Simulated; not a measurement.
Bi in space group Pmma (No. 51; Bi on 2e) at seven volumes, r²SCAN (plane waves, PAW), shape and atoms relaxed at each. One row is withheld.

| V (Å³/atom) | P (GPa) |
|---|---|
| 31.259 | 5.97 |
| 32.290 | 3.65 |
| 33.320 | 1.67 |
| 34.351 | 0.00 |
| 35.381 | -1.41 |
| 36.412 | -2.59 |
| 37.442 | ? |

**Question.** Fit the shown pressures and predict the withheld one.

**Answer.** P = (3/2)B₀(x^(7/2) − x^(5/2))[1 + (3/4)(B′ − 4)(x − 1)] with x = (V₀/V)^(2/3). Least squares on the six rows gives V₀ = 34.354 Å³/atom, B₀ = 51.0 GPa, B′ = 4.58. At V = 37.442, x = 0.9442 and P = -3.61 GPa. The run itself gave -3.59 GPa.

The first step of the workflow began from a Materials Project structure, measured or hypothetical; the Crystallography Open Database copy checked does not list it. It is not the phase usual at ambient conditions (space group No. 166). At zero pressure the cell lies within 0.08 Å of space group Pm-3m. At the two smallest volumes the atoms relaxed further away from the cubic sites, so the fit joins cells of unequal distortion. The r²SCAN relaxation kept the symmetry of its start; of distortions, only those at the zone centre were tested. Scalar-relativistic: spin–orbit coupling is off unless named, which matters more the heavier the elements.

Potentials: the later of the program's two PAW sets.
